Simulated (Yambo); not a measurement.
Yambo input for a free-standing WSe$_{2}$ bilayer (symmetry P-3m1, slab cell 29.4 Å high) (a = b = 3.2837 Å, c = 29.4000 Å, α = β = 90.00°, γ = 120.00°), on PBE (stringent potentials; pw.x of Quantum ESPRESSO, ONCV potentials, no spin-orbit coupling) wavefunctions on a 12×12×1 mesh:

```
rim_cut
optics
chi
dipoles
kernel
RandQpts= 1000000
RandGvec= 2 Ry
CUTGeo= "slab z"
FFTGvecs= 30 Ry
Chimod= "HARTREE"
NGsBlkXd= 2 Ry
% QpntsRXd
 1 | 1 |
%
% BndsRnXd
 39 | 113 |
%
GrFnTpXd= "R"
% EnRngeXd
 0.0 | 20.0 | eV
%
% DmRngeXd
 0.2 | 0.2 | eV
%
CGrdSpXd= 50
ETStpsXd= 161
% LongDrXd
 1.0 | 0.0 | 0.0 |
%
```

First lines of the file o-*.alpha_q1_inv_rpa_dyson:

```
Polarizability  ( -<<X>> ) @ Q(1):   1.00000000     0.00000000     0.00000000    [q->0 direction]
#
# Polarizability units: length
#
# [ X ] Hartree size     :  117
# [GEN] GF Energies     : Perdew, Burke & Ernzerhof(X)+Perdew, Burke & Ernzerhof(C)
# [GEN] Green`s Function     : Retarded
#
# [GEN] Gauge     : Length
# [GEN] [r,Vnl] included     : yes
#
#    E[1] [eV]     Im(alpha)     Re(alpha)     Im(alpha_o)     Re(alpha_o)
#
     0.000000     -0.476437E-6     27.46646     -0.63558E-17     28.80079
     0.125000     0.129949     27.50595     0.139883     28.84325
     0.250000     0.263744     27.62549     0.284045     28.97184
     0.375000     0.405616     27.82844     0.437211     29.19029
     0.500000     0.560673     28.12073     0.605097     29.50520
     0.625000     0.735598     28.51142     0.795217     29.92666
     0.750000     0.939831     29.01361     1.018233     30.46930
     0.875000     1.187730     29.64588     1.290435     31.15396
     1.000000     1.502939     30.43435     1.638746     32.00997
     1.125000     1.928047     31.41494     2.111813     33.07777
     1.250000     2.547774     32.63127     2.806619     34.40642
     1.375000     3.543205     34.09864     3.930521     36.01207
     1.500000     5.227512     35.58745     5.839531     37.62938
     1.625000     7.343892     36.33791     8.230847     38.40356
     1.750000     8.808438     36.89921     9.915498     38.98687
     1.875000     10.28313     38.54363     11.72506     40.77463
     2.000000     13.83448     40.84557     16.04136     43.08654
     2.125000     19.33748     40.94731     22.39603     42.43269
     2.250000     23.90908     38.06720     26.98059     38.37741
     2.375000     25.59338     35.18055     28.27487     34.96120
     2.500000     27.40409     33.83798     29.99529     33.02779
     2.625000     30.13789     32.56916     32.35371     30.93913
     2.750000     33.77836     29.68597     34.93543     27.22754
     2.875000     36.01696     24.91464     35.67011     22.59435
     3.000000     35.61268     19.62705     34.31248     18.22648
     3.125000     32.80573     16.97521     31.31977     16.58619
     3.250000     31.97092     17.38986     30.73172     17.60533
     3.375000     34.08112     16.58876     33.00782     17.03266
     3.500000     35.76893     12.67613     34.63285     13.31031
     3.625000     34.15579     8.375153     32.86877     9.444719
     3.750000     31.31062     6.889107     30.17808     8.612319
```
(The file goes on to the top of the energy range; α is in bohr.) Convergence of the RPA response with its 12×12×1 mesh was not tested.

Geometry relaxed with PBE+D3(BJ).
